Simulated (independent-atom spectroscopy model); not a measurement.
# TbB₂C₂: electron backscattering and penetration

Material: TbB₂C₂, density 6.602 g/cm³ (from a cell in the Crystallography Open Database). Simulated by single-scattering Monte Carlo in a thick homogeneous target (6000 tracks per energy, so values carry statistical noise): Dirac partial-wave elastic cross sections of free atoms and continuous slowing down by the Joy-Luo formula, without straggling or secondary electrons. Tracks are followed down to 3 % of the beam energy or 100 eV, whichever is larger.

Beam tilt 45° from the normal.

```
beam (keV)  backscatter coefficient  mean exit energy / beam energy  depth holding 99 % of tracks (nm)  median deposition depth (nm)  radius holding 90 % of exits (nm)
         2                     0.39                            0.70                                 41                            10                                 23
         5                     0.42                            0.73                                160                            40                                 87
        30                     0.48                            0.77                               2600                           710                               1400
```

Run: 0.71 s of CPU time on 1 thread of Intel(R) Xeon(R) Processor @ 2.60GHz (shared host), peak memory 0.87 GiB.
